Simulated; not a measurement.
Relaxed-ion elastic tensor of Mo in space group P6/mmm (No. 191; Mo on 1a, Mo on 2d) in GPa (Voigt order), the unnamed program at the PBEsol level (PAW); density 10.19 g/cm³, 15.63 Å³ per atom.

```
     1    2    3      4      5     6
-  ---  ---  ---  -----  -----  ----
1  343  252  140    0.0    0.0   0.0
2  252  343  140    0.0    0.0   0.0
3  140  140  560    0.0    0.0   0.0
4  0.0  0.0  0.0  -44.0    0.0   0.0
5  0.0  0.0  0.0    0.0  -44.0   0.0
6  0.0  0.0  0.0    0.0    0.0  45.7
```

### Question
Is the crystal mechanically stable?

### Answer
No: the smallest eigenvalue of C is -44.0 GPa.

The start of the workflow was typed in or built on a structure type; neither database checked (COD, Materials Project) lists it. It is not the phase usual at ambient conditions (space group No. 229). Symmetry was held in the PBEsol relaxation. At this level the phase is dynamically unstable (imaginary phonons). The run is not spin-polarised. As this level gives no gap, shear constants depend on the k-mesh and smearing (Fermi–Dirac, 0.1 eV here).

Potentials: the earlier of the program's two PAW sets. The files were generated under PBE; for other functionals the program regenerates the frozen cores, and for LDA and PBEsol the local potential too.
